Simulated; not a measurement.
**Putting H into YAu**

All numbers below come from an electronic-structure code, DFT PBE, scalar-relativistic, plane waves, PAW.

Settings: cutoff 420 eV, Γ-centred mesh 10×10×10 on the computed 2-atom cell, Gaussian smearing of 0.10 eV; no spin polarisation for the host; each changed cell takes a mesh and smearing chosen by its own gap and starts from the host's moments or customary ones, or runs without spin. Cells and atoms are relaxed to the nearest stationary point that keeps the symmetry of their start (forces under 0.02 to 0.04 eV/Å, stress under 0.1 to 0.2 GPa); energies are at zero smearing, without zero-point or thermal terms.

Relaxed host (gap on the mesh 0 eV):

```yaml
crystal:
  lattice:
    - [3.60833, 0.00000, 0.00000]
    - [0.00000, 3.60833, 0.00000]
    - [0.00000, 0.00000, 3.60833]
  atoms:
    - { symbol: Y, position: [0.50000, 0.50000, 0.50000] }
    - { symbol: Au, position: [0.00000, 0.00000, 0.00000] }
```

Cases: (1) 3 H in a 1×1×1 repeat of the cell, at (0.000 0.000 0.500), (0.500 0.000 0.000), (0.000 0.500 0.000) in fractions of that repeat, 1.80 Å from the nearest atom of the relaxed host; (2) 1 H in a 2×2×1 repeat of the cell, at (0.500 0.500 0.500) in fractions of that repeat, 1.80 Å from the nearest atom of the relaxed host.

The table gives the energy per H taken from half an H2 molecule (negative: uptake is favourable), the swelling and the final surroundings.

| case | formula | energy per H (eV) | ΔV (%) | principal strains (%) | nearest host atoms of the first H | gap (eV) |
| --- | --- | --- | --- | --- | --- | --- |
| 1 | YH3Au | 0.44 | +19.0 | +6.0 +6.0 +6.0 | 2 (Au) from 1.91 Å | 0 |
| 2 | Y4HAu4 | 0.26 | +1.4 | +2.9 -0.7 -0.7 | 2 (Au) from 1.86 Å | 0 |

Each ion keeps what symmetry its start has, so a lower place off a symmetric site can be missed, above all for H.

Relaxed structure of case 2, the lowest per ion:

```
CELL_PARAMETERS angstrom
7.16644 0.00000 0.00000
0.00000 7.16644 0.00000
0.00000 0.00000 3.71145
ATOMIC_POSITIONS crystal
Y 0.24622 0.24622 0.50000
Y 0.24622 0.75378 0.50000
Y 0.75378 0.24622 0.50000
Y 0.75378 0.75378 0.50000
Au 0.50000 0.00000 0.00000
Au 0.50000 0.50000 0.00000
Au 0.00000 0.00000 0.00000
Au 0.00000 0.50000 0.00000
H 0.50000 0.50000 0.50000
```

Spin-orbit coupling is left out.

Cost: 3 runs of about 2.7 core-minutes in all, on Intel Xeon (Skylake/Cascade Lake) (shared hosts).